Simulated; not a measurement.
The relaxed structure here is a generated cell of TePb: the first start was made by a random draw of sites in a space group, and the end was not matched to a known phase here, so it may be hypothetical. Known forms of TePb include space group No. 225.

A relaxed structure of TePb. The numbers are results of r2SCAN (plane waves to 500 eV, PAW, scalar-relativistic), not measurements.

```cif
data_Pb4Te4
_chemical_formula_sum 'Pb4 Te4'
_space_group_name_H-M_alt 'P 1'
_space_group_IT_number 1
_cell_length_a 7.12817
_cell_length_b 7.12817
_cell_length_c 9.78554
_cell_angle_alpha 90.000
_cell_angle_beta 90.000
_cell_angle_gamma 120.000
loop_
_space_group_symop_operation_xyz
  'x, y, z'
loop_
_atom_site_label
_atom_site_type_symbol
_atom_site_fract_x
_atom_site_fract_y
_atom_site_fract_z
_atom_site_occupancy
Pb1 Pb 0.66667 0.33333 0.98880 1
Pb2 Pb 0.16171 0.83829 0.83764 1
Pb3 Pb 0.16171 0.32342 0.83764 1
Pb4 Pb 0.67658 0.83829 0.83764 1
Te1 Te 0.82384 0.17616 0.62106 1
Te2 Te 0.82384 0.64768 0.62106 1
Te3 Te 0.35232 0.17616 0.62106 1
Te4 Te 0.66667 0.33333 0.25965 1
```

Task: Find the space group and the Wyckoff positions (tolerance 0.01 Å).

Result: Space group P3m1 (No. 156); a = 7.128 Å, b = 7.128 Å, c = 9.786 Å, α = 90.00°, β = 90.00°, γ = 120.00°

```json
[
 {"atom": "Pb", "site": "1c", "symmetry": "3m.", "x": "0.6667", "y": "0.3333", "z": "0.9888"},
 {"atom": "Pb", "site": "3d", "symmetry": ".m.", "x": "0.1617", "y": "0.3234", "z": "0.8376"},
 {"atom": "Te", "site": "3d", "symmetry": ".m.", "x": "0.3523", "y": "0.1762", "z": "0.6211"},
 {"atom": "Te", "site": "1c", "symmetry": "3m.", "x": "0.6667", "y": "0.3333", "z": "0.2597"}
]
```

Task: Give the shortest distances between elements (the closest pairs, up to four, under 3.6 Å).

Result: Pb–Te 2.65 Å; Te–Te 3.36 Å; Pb–Pb 3.46 Å.

| Property | Result |
|---|---|
| Volume per atom | 53.82 Å³ |
| Band gap | zero (metallic) |
| Density of states at the Fermi level | about 0.17 states/eV/atom (0.05 eV Fermi–Dirac broadening, 8×8×5 k-mesh) |

No spin polarisation in the result.

The run could not lose the symmetry of its start: the end is stationary, and may be a saddle point rather than a minimum.
